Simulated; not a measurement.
**Two states of KMnF₃**

```xyz
10
Lattice="-2.8966 2.8966 3.8814 2.8966 -2.8966 3.8814 2.8966 2.8966 -3.8814" Properties=species:S:1:pos:R:3 pbc="T T T"
K     0.0000    0.0000    1.9407
K     0.0000    0.0000    5.8221
Mn    0.0000    2.8966    0.0000
Mn    2.8966    0.0000    0.0000
F     0.0000    2.8966    1.9407
F     2.8966    0.0000    1.9407
F     1.2919    4.1885    0.0000
F     1.6047    1.2919    0.0000
F     1.6047   -1.2919    3.8814
F     1.2919    1.6047    3.8814
```

Level: PBEsol; 420 eV; 5×5×5 Γ-centred mesh; fermi-dirac occupations (width 0.1 eV); the program, fixed geometry.

State A: Mn3 up, Mn4 down (collinear spin). State B: Mn3 up, Mn4 up (collinear spin).

Compare the two self-consistent states.

State A is lower by 36.2 meV an atom at zero smearing; in free energy at this smearing B lies +33.6 meV an atom from A.

| state | free energy (meV/atom) | largest moment in a small sphere (μB) | net moment (μB/cell) | gap on mesh (eV) | pressure (GPa) | largest force (eV/Å) |
| --- | --- | --- | --- | --- | --- | --- |
| A | 0.0 | 3.64 | 0.00 | 1.06 | 15.0 | 2.68 |
| B | 33.6 | 3.69 | 9.83 | 0.08 (under the smearing) | 16.2 | 2.75 |

Origin: a known structure type with other elements, at an estimated volume, so it need not be a known compound. Caveats: atoms or cell far from equilibrium; semilocal functionals often miss the gap of such magnets; the k mesh is coarse if the cell is a metal.

Of two timed runs behind this (inputs of 10 atoms), the shorter took 1.8 min of wall time and the longer 2.5 min, on 2 threads (processor not recorded). The program was a development build.
